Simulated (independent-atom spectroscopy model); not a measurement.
Simulated: angle-resolved photoelectron peak ratio of a uniform film on a substrate, with effective attenuation lengths from TPP-2M inelastic mean free paths (nominal band gaps) corrected for elastic scattering by the single-scattering albedo, Dirac-Hartree-Slater cross sections, magic-angle geometry in the dipole approximation. Angles are from the surface normal. Film W (18.33 g/cm³) on Si (2.33 g/cm³), photon energy 1486.7 eV, peaks W 4d5/2 (film) and Si 2s (substrate).

Attenuation lengths: 1.31 nm for the film peak in the film, 1.39 nm for the substrate peak in the film and 2.75 nm in the substrate.

**Question.** The model is R = R∞·[1 − exp(−d/(L_f cos θ))]/exp(−d/(L_s cos θ)), with L_f and L_s the lengths of the film and substrate peaks in the film, and R∞ = 5.768 the ratio of the two bulk signals. How thick is the film?

```tsv
emission angle (°)	film/substrate ratio
0	8.23
10	8.42
20	9.03
30	10.2
40	12.5
45	14.3
50	16.9
55	20.8
```

**Answer.** d = 1.2 nm. At normal emission 1 − exp(−d/L_f) = 0.600 and exp(−d/L_s) = 0.421, which gives R ≈ 8.23.
